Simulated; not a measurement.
A run. Input:

Input:
```yaml
crystal:
  lattice:
    - [3.7390087225, 0.0, 0.0]
    - [-1.8695043613, 3.2380765387, 0.0]
    - [0.0, 0.0, 5.9972395587]
  atoms:
    - { symbol: Na, position: [0.3333333333, 0.6666666667, 0.25] }
    - { symbol: Na, position: [0.6666666667, 0.3333333333, 0.75] }
kpoints:
  mp_grid: { grid: [13, 13, 7] }
basis: { xc_grid: 2 }
hamiltonian:
  xc: pbesol
  pseudopotentials: { paw: { folder: ./paw }, kind: paw }
scf:
  occupations: { method: gaussian, width: 0.1 }
relax:
  f_tol: 0.01
  max_steps: 60
  cell: { stress_tol: 0.004 }
output: { eigenvalues: true }
```

Output (shortened):

```
Pseudopotential: Na, paw, valence charge 9
Functional definition: PBEsol
Crystal: 2 atoms, lattice volume = 72.610 Å³
Basis set: ecut = 420 eV, 1413 PW (Γ), exchange–correlation on 50×50×90 points (8 copies of the dense FFT grid, shifted against one another)
Bands: 13, of which v1, the nominal top of the filled ones, is band 9 counted from 1 (8 counted from 0)
Symmetry: 24 space group operations
Space group: P63/mmc (ITA 194), of the structure as read, at distance tolerance 4.2e-5 Å
k-points: 84 of 1183
SCF iter   1: F=—  HF=-2951.750494 eV  |F-HF|=—  |Δ(HF+E_count)|=         —  Δρ=5.87e-3  dr2=3.20e-2  ethr=3.10e-3  ⟨swp⟩=5.6  Hψ=5253  notcnv=0
preconditioner: auto → Kerker (q_TF=auto, 2.162 Å⁻¹)
SCF iter   2: F=—  HF=-2951.742798 eV  |F-HF|=—  |Δ(HF+E_count)|=   7.70e-3  Δρ=3.12e-3  dr2=1.36e-2  ethr=1.78e-4  ⟨swp⟩=1.4  Hψ=1817  notcnv=0
SCF iter   3: F=—  HF=-2951.739859 eV  |F-HF|=—  |Δ(HF+E_count)|=   2.94e-3  Δρ=1.09e-3  dr2=1.67e-3  ethr=7.55e-5  ⟨swp⟩=2.0  Hψ=1584  notcnv=0  defer=1
SCF iter   4: F=—  HF=-2951.739611 eV  |F-HF|=—  |Δ(HF+E_count)|=   2.48e-4  Δρ=1.13e-4  dr2=1.27e-5  ethr=9.28e-6  ⟨swp⟩=2.0  Hψ=1586  notcnv=0  defer=1
SCF iter   5: F=—  HF=-2951.739612 eV  |F-HF|=—  |Δ(HF+E_count)|=   1.70e-6  Δρ=3.21e-5  dr2=1.46e-6  ethr=7.03e-8  ⟨swp⟩=1.6  Hψ=1143  notcnv=0  defer=1
SCF iter   6: F=—  HF=-2951.739613 eV  |F-HF|=—  |Δ(HF+E_count)|=   2.54e-7  Δρ=1.25e-5  dr2=1.02e-7  ethr=8.11e-9  ⟨swp⟩=2.0  Hψ=1841  notcnv=0  defer=1
SCF iter   7: F=-2951.739613 eV  HF=-2951.739613 eV  |F-HF|=2.36e-9  |Δ(HF+E_count)|=   4.41e-9  Δρ=3.00e-6  dr2=4.63e-9  ethr=5.56e-10  ⟨swp⟩=5.0  Hψ=3771  notcnv=0
SCF 1 converged in 7 iterations: F = -2951.739613 eV  dr2 = 4.63e-9
relax step   1: F+E_penalty+E_count = -2951.73961262 eV  Δ(F+E_penalty+E_count) = +0.000e0 eV  max|allowed force component| = 1.084e-19 eV/Å  Δτ_max = 0.0000 Å  P = +0.020 GPa  Ω = 72.610 Å³  (7 SCF iters, dr2 threshold 1.00e-7 eV, accepted)
Crystal: 2 atoms, lattice volume = 72.649 Å³
iter 1 solved again at ethr=1.95e-8 eV; its pass at ethr=3.10e-3 eV (dr2=3.51e-6 eV) is discarded
SCF iter   1: F=—  HF=-2951.739935 eV  |F-HF|=—  |Δ(HF+E_count)|=         —  Δρ=1.57e-5  dr2=2.90e-7  ethr=1.95e-8  ⟨swp⟩=3.0  Hψ=8261  notcnv=0
preconditioner: auto → Kerker (q_TF=auto, 2.162 Å⁻¹)
SCF iter   2: F=—  HF=-2951.739934 eV  |F-HF|=—  |Δ(HF+E_count)|=   1.00e-6  Δρ=1.12e-5  dr2=1.67e-7  ethr=1.61e-9  ⟨swp⟩=1.0  Hψ=1092  notcnv=0
SCF iter   3: F=-2951.739934 eV  HF=-2951.739934 eV  |F-HF|=8.03e-10  |Δ(HF+E_count)|=   6.30e-8  Δρ=2.50e-6  dr2=4.29e-9  ethr=6.54e-10  ⟨swp⟩=5.3  Hψ=4873  notcnv=0
SCF 2 converged in 3 iterations: F = -2951.739934 eV  dr2 = 4.29e-9
relax step   2: F+E_penalty+E_count = -2951.73993377 eV  Δ(F+E_penalty+E_count) = -3.212e-4 eV  max|allowed force component| = 1.175e-19 eV/Å  Δτ_max = 0.0000 Å  P = +0.015 GPa  Ω = 72.649 Å³  energy of the carried Pulay correction = -3.047e-7 eV  (3 SCF …
Crystal: 2 atoms, lattice volume = 72.819 Å³
Basis set: ecut = 420 eV, 1401 PW (Γ), exchange–correlation on 50×50×90 points (8 copies of the dense FFT grid, shifted against one another)
iter 1 solved again at ethr=1.62e-7 eV; its pass at ethr=3.10e-3 eV (dr2=2.92e-5 eV) is discarded
SCF iter   1: F=—  HF=-2951.741174 eV  |F-HF|=—  |Δ(HF+E_count)|=         —  Δρ=1.32e-4  dr2=2.24e-5  ethr=1.62e-7  ⟨swp⟩=3.0  Hψ=9421  notcnv=0
preconditioner: auto → Kerker (q_TF=auto, 2.161 Å⁻¹)
SCF iter   2: F=—  HF=-2951.741177 eV  |F-HF|=—  |Δ(HF+E_count)|=   2.74e-6  Δρ=9.76e-5  dr2=1.33e-5  ethr=1.24e-7  ⟨swp⟩=1.0  Hψ=1092  notcnv=0
SCF iter   3: F=—  HF=-2951.741181 eV  |F-HF|=—  |Δ(HF+E_count)|=   4.14e-6  Δρ=3.69e-5  dr2=2.07e-6  ethr=7.40e-8  ⟨swp⟩=1.0  Hψ=1092  notcnv=0
SCF iter   4: F=-2951.741181 eV  HF=-2951.741181 eV  |F-HF|=1.97e-8  |Δ(HF+E_count)|=   3.87e-7  Δρ=6.44e-6  dr2=1.27e-8  ethr=5.21e-10  ⟨swp⟩=4.3  Hψ=5251  notcnv=0
SCF 3 converged in 4 iterations: F = -2951.741181 eV  dr2 = 1.27e-8
relax step   3: F+E_penalty+E_count = -2951.74118116 eV  Δ(F+E_penalty+E_count) = -1.247e-3 eV  max|allowed force component| = 0.0 eV/Å  Δτ_max = 0.0000 Å  P = -0.007 GPa  Ω = 72.819 Å³  energy of the carried Pulay correction = -1.452e-6 eV  (4 SCF iters, dr2 …
Crystal: 2 atoms, lattice volume = 72.714 Å³
iter 1 solved again at ethr=4.34e-8 eV; its pass at ethr=3.10e-3 eV (dr2=7.82e-6 eV) is discarded
SCF iter   1: F=—  HF=-2951.741251 eV  |F-HF|=—  |Δ(HF+E_count)|=         —  Δρ=2.30e-5  dr2=4.74e-7  ethr=4.34e-8  ⟨swp⟩=3.0  Hψ=8315  notcnv=0
preconditioner: auto → Kerker (q_TF=auto, 2.162 Å⁻¹)
SCF iter   2: F=—  HF=-2951.741250 eV  |F-HF|=—  |Δ(HF+E_count)|=   1.48e-6  Δρ=1.55e-5  dr2=2.64e-7  ethr=2.63e-9  ⟨swp⟩=1.0  Hψ=1093  notcnv=0
SCF iter   3: F=—  HF=-2951.741250 eV  |F-HF|=—  |Δ(HF+E_count)|=   1.37e-7  Δρ=3.76e-6  dr2=1.15e-8  ethr=1.47e-9  ⟨swp⟩=1.8  Hψ=1180  notcnv=0
SCF iter   4: F=-2951.741250 eV  HF=-2951.741250 eV  |F-HF|=7.24e-10  |Δ(HF+E_count)|=  2.82e-10  Δρ=1.55e-6  dr2=9.75e-10  ethr=4.79e-11  ⟨swp⟩=4.7  Hψ=4709  notcnv=0
SCF 4 converged in 4 iterations: F = -2951.741250 eV  dr2 = 9.75e-10
relax step   4: F+E_penalty+E_count = -2951.74124970 eV  Δ(F+E_penalty+E_count) = -6.854e-5 eV  max|allowed force component| = 1.807e-19 eV/Å  Δτ_max = 0.0000 Å  P = +0.004 GPa  Ω = 72.714 Å³  energy of the carried Pulay correction = -5.964e-7 eV  (4 SCF …
Crystal: 2 atoms, lattice volume = 72.751 Å³
iter 1 solved again at ethr=2.42e-10 eV; its pass at ethr=3.10e-3 eV (dr2=4.35e-8 eV) is discarded
SCF iter   1: F=—  HF=-2951.741251 eV  |F-HF|=—  |Δ(HF+E_count)|=         —  Δρ=3.54e-6  dr2=1.19e-8  ethr=2.42e-10  ⟨swp⟩=3.2  Hψ=8304  notcnv=0
preconditioner: auto → Kerker (q_TF=auto, 2.162 Å⁻¹)
SCF iter   2: F=—  HF=-2951.741250 eV  |F-HF|=—  |Δ(HF+E_count)|=   1.62e-6  Δρ=2.07e-6  dr2=5.05e-9  ethr=6.63e-11  ⟨swp⟩=2.8  Hψ=1693  notcnv=0
SCF iter   3: F=—  HF=-2951.741250 eV  |F-HF|=—  |Δ(HF+E_count)|=   1.65e-9  Δρ=6.37e-7  dr2=6.11e-10  ethr=2.81e-11  ⟨swp⟩=1.0  Hψ=1092  notcnv=0
SCF iter   4: F=-2951.741250 eV  HF=-2951.741250 eV  |F-HF|=1.59e-11  |Δ(HF+E_count)|=  1.35e-10  Δρ=1.82e-7  dr2=1.97e-11  ethr=1.00e-12  ⟨swp⟩=3.0  Hψ=4510  notcnv=0
SCF 5 converged in 4 iterations: F = -2951.741250 eV  dr2 = 1.97e-11
relax step   5: F+E_penalty+E_count = -2951.74124987 eV  Δ(F+E_penalty+E_count) = -1.708e-7 eV  max|allowed force component| = 0.0 eV/Å  Δτ_max = 0.0000 Å  P = +0.000 GPa  Ω = 72.751 Å³  energy of the carried Pulay correction = -9.160e-7 eV  (4 SCF iters, dr2 …
Crystal: 2 atoms, lattice volume = 72.751 Å³
iter 1 solved again at ethr=9.91e-8 eV; its pass at ethr=3.10e-3 eV (dr2=1.78e-5 eV) is discarded
SCF iter   1: F=—  HF=-2951.741349 eV  |F-HF|=—  |Δ(HF+E_count)|=         —  Δρ=9.57e-5  dr2=1.44e-7  ethr=9.91e-8  ⟨swp⟩=3.2  Hψ=8767  notcnv=0
preconditioner: auto → Kerker (q_TF=auto, 2.162 Å⁻¹)
SCF iter   2: F=—  HF=-2951.741274 eV  |F-HF|=—  |Δ(HF+E_count)|=   7.47e-5  Δρ=4.84e-5  dr2=3.64e-8  ethr=8.01e-10  ⟨swp⟩=2.3  Hψ=1598  notcnv=0
SCF iter   3: F=—  HF=-2951.741249 eV  |F-HF|=—  |Δ(HF+E_count)|=   2.54e-5  Δρ=5.60e-7  dr2=1.88e-10  ethr=2.02e-10  ⟨swp⟩=2.2  Hψ=1692  notcnv=0
SCF iter   4: F=—  HF=-2951.741249 eV  |F-HF|=—  |Δ(HF+E_count)|=  4.59e-10  Δρ=2.60e-7  dr2=7.83e-11  ethr=1.05e-12  ⟨swp⟩=2.4  Hψ=1718  notcnv=0
SCF iter   5: F=—  HF=-2951.741249 eV  |F-HF|=—  |Δ(HF+E_count)|=  4.09e-12  Δρ=8.20e-8  dr2=3.85e-12  ethr=4.35e-13 (applied; sched 1.00e-12)  ⟨swp⟩=2.8  Hψ=1736  notcnv=0
SCF iter   6: F=-2951.741249 eV  HF=-2951.741249 eV  |F-HF|=4.55e-13  |Δ(HF+E_count)|=  3.18e-12  Δρ=1.34e-8  dr2=9.66e-14  ethr=1.00e-12  ⟨swp⟩=3.0  Hψ=4681  notcnv=0
SCF 6 converged in 6 iterations: F = -2951.741249 eV  dr2 = 9.66e-14
relax step   6: F+E_penalty+E_count = -2951.74124890 eV  Δ(F+E_penalty+E_count) = +9.649e-7 eV  max|allowed force component| = 0.0 eV/Å  Δτ_max = 0.0000 Å  P =  0.000 GPa  Ω = 72.751 Å³  stress off target by 4.45e-4 GPa  SCF on the basis re-selected at this …
basis re-selected at this cell: Δ(F+E_penalty+E_count) = +9.649e-7 eV, ΔP =  0.000 GPa vs the last step
the relaxation is at rest under the 24 symmetry operations that the run kept from its start: a minimum is not shown …
SCF converged after 6 iterations
Free energy (F): -2951.741249 eV
Harris-Foulkes:  -2951.741249 eV  (|F-HF|=4.55e-13)
Internal energy: -2951.737458 eV  (E = F + TS)
E sigma→0 (E₀):  -2951.739354 eV
Entropy (-TS):   -0.003790 eV (-1.895 meV/atom)
Fermi energy:    1.726018 eV
--- Per-component energies (eV) ---
  E_band       = -479.681243
  E_kinetic    = 225.946356
  E_local      = -3184.959173  (includes V_loc(G=0)·N_el)
  E_nonlocal   = 557.301691
  E_hartree    = 1105.200714
  E_xc         = -71.346063
  E_vxc        = -92.244344  (∫ρ·V_xc dr)
  E_paw        = -567.325150  (= ΣΔE_a)
  E_vpaw       = -196.127224  (= ΣTr[D̂ρ^β])
  E_aug_tail   = 0.000022  (compensation charges beyond the density's cutoff)
  E_ewald      = -1016.665243
  E_core_change = 0.109388  (= ΣΔE_core)
  E_smearing   = -0.003790  (= −TS)
  E_closure    = 0.000000  (closes the sum)
  Σ components = -2951.741249   (vs F -2951.741249, Δ=0.00e0)
  [band-id]    e_kinetic+e_local+e_nonlocal+2·e_hartree+e_vxc+e_vpaw+e_augmentation_tail = -479.681245   (vs E_band -479.681243, Δ=-1.98e-6)
--- Forces (eV/Å), atoms counted from 1 ---
  atom   1  Na     0.00000000     0.00000000     0.00000000
  atom   2  Na     0.00000000     0.00000000     0.00000000
  max |Σ_I F_I| component: 0.00e0 eV/Å
--- Stress (GPa, compression-positive) ---
        0.000132       0.000000       0.000000
        0.000000       0.000132       0.000000
        0.000000       0.000000      -0.000445
  P = ⅓ Tr σ = -0.0001 GPa (-0.001 kbar)
--- Band table (eV; the first three rows and the last of 84) ---
  k-point 0: bands = ["-50.9725", "-50.9706", "-23.0749", "-23.0442", "-23.0442", "-23.0394", "-23.0394", "-23.0384", "-1.5810", "2.2074", "2.6282", "11.9329", "11.9329"]
  k-point 1: bands = ["-50.9724", "-50.9707", "-23.0731", "-23.0439", "-23.0439", "-23.0403", "-23.0396", "-23.0396", "-1.4968", "1.3615", "3.6169", "11.3393", "11.9944"]
  k-point 2: bands = ["-50.9721", "-50.9710", "-23.0681", "-23.0454", "-23.0433", "-23.0433", "-23.0403", "-23.0403", "-1.2452", "0.4823", "4.9246", "9.6350", "12.1689"]
  k-point 83: bands = ["-50.9699", "-50.9699", "-23.0695", "-23.0694", "-23.0628", "-23.0608", "-23.0465", "-23.0459", "3.2024", "3.6459", "4.1455", "4.3924", "5.1547"]
--- Relaxed structure (5 steps of the walk, 5 accepted, 1 SCFs on fresh bases) ---
  F+E_penalty+E_count = -2951.74124890 eV   max|allowed force component| = 0.0 eV/Å   (the final SCF, on the basis selected at the relaxed cell)
  cell:  # Å, volume = 72.7509 Å³
    - [3.7000149033039564, 2.8566387672485585e-11, 0.0]
    - [-1.8500074516767173, 3.204306900627966, 0.0]
    - [0.0, 0.0, 6.1362190603052005]
  atoms:
    - { symbol: Na, position: [0.3333333333333332, 0.6666666666666664, 0.24999999999999997] }
    - { symbol: Na, position: [0.6666666666666665, 0.3333333333333333, 0.7499999999999999] }
```

Cost: about 19 core-seconds (a rough figure) on shared cores.

Space group P6_3/mmc (hcp (Mg type)). The first step of the workflow began from a Materials Project structure, measured or hypothetical; the Crystallography Open Database files this formula in space group No. 194, but the cells were not matched. It is not the phase usual at ambient conditions (space group No. 229). Symmetry was held in the PBEsol relaxation; its stability against distortions is not shown here. The cell's shape is soft: c/a changes at a cost of only meV, so the relaxed ratio, which lies above the ideal one of close-packed spheres, can hang on the k-mesh and smearing. Only one mesh (13×13×7, with 0.1 eV Gaussian smearing) was run here, so the change in c/a shouldn't be read as a property of sodium.

Potentials: the earlier of the program's two PAW sets. The files were generated under PBE; for other functionals the program regenerates the frozen cores, and for LDA and PBEsol the local potential too.

The program is a plane-wave DFT code.
